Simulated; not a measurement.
AgI:
```
CELL_PARAMETERS angstrom
      0.00000     3.28826     3.28826
      3.28826     0.00000     3.28826
      3.28826     3.28826     0.00000
ATOMIC_POSITIONS crystal
  Ag 0.75000 0.75000 0.75000
  I  0.00000 0.00000 0.00000
```

Relaxed with r²SCAN.

Problem. Map the electron localisation function on the plane through (0.750, 0.750, 0.750) spanned by u = [1, 0, 0] and v = [-1, 1, 1] in lattice vectors, from r²SCAN (plane waves, PAW).

Solution. x is the fraction of u, y of v (the angle between them is 90°; rows are the nearest grid lines); atoms in the plane: Ag at (0.00, 0.00), I at (0.50, 0.25).
```
|997642112355553211246799|
|987643111123321111346789|
|665432110000000011234566|
|544322110000000011223445|
|111111000000000000111111|
|111110000000000000011111|
|000000000000000000000000|
|000000000000000000000000|
|000000000000000000000000|
|000000000000000000000000|
|000000000000000000000000|
|000000113344443311000000|
|000001245667766542100000|
|000135678888888876531000|
|000246788777777887642000|
|001368877654456778863100|
|001368876532235678863100|
|001368876413314678863100|
|111147876421124678741111|
|111125877543345778521111|
|543211478777777874112345|
|665421257877778752124566|
|987642113677776311246789|
|997642112355553211246799|
```
Scale: ten equal steps from 0.004 (start of '0') to 0.866 (end of '9'), in the order '0123456789'; x runs from 0.000 to 1.00, y from 0.000 (bottom) to 1.00 (top).

The density is the valence pseudo-density with augmentation charge, so density and ELF within about 1 Å of a nucleus are not all-electron values.

Space group F-43m (zinc blende). Symmetry was held in the r²SCAN relaxation; phonons on a q-mesh show no instability. No spin polarisation was allowed. Spin–orbit coupling is left out wherever it is not named.

Potentials: the later of the program's two PAW sets.
